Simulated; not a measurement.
A starting guess for BP:

```
CELL_PARAMETERS angstrom
      0.00000     2.09757     2.09757
      2.09757     0.00000     2.09757
      2.09757     2.09757     0.00000
ATOMIC_POSITIONS crystal
  P  0.00000 0.00000 0.00000
  B  0.50000 0.50000 0.50000
```

Problem. What pressure does DFT-PBE with PAW potentials find here?

Solution. 15.9 GPa.

Problem. Cell and atoms are relaxed under the start's symmetry. What changes?

Solution. The volume grows by 8.7 % and the energy changes by -36 meV/atom; space group Fm-3m. Structure at the end of this first relaxation, on a coarse k-mesh:
```
CELL_PARAMETERS angstrom
      0.00000     2.15649     2.15649
      2.15649     0.00000     2.15649
      2.15649     2.15649     0.00000
ATOMIC_POSITIONS crystal
  P  0.00000 0.00000 0.00000
  B  0.50000 0.50000 0.50000
```

The start of the workflow was typed in or built on a structure type; neither database checked (COD, Materials Project) lists it. It is not the phase usual at ambient conditions (space group No. 216). The PBE relaxation kept the symmetry of its start; whether a distortion lowers the energy is not shown. Its formation energy is positive at this level, so the cell may be metastable or incomplete.

Potentials: the later of the program's two PAW sets.
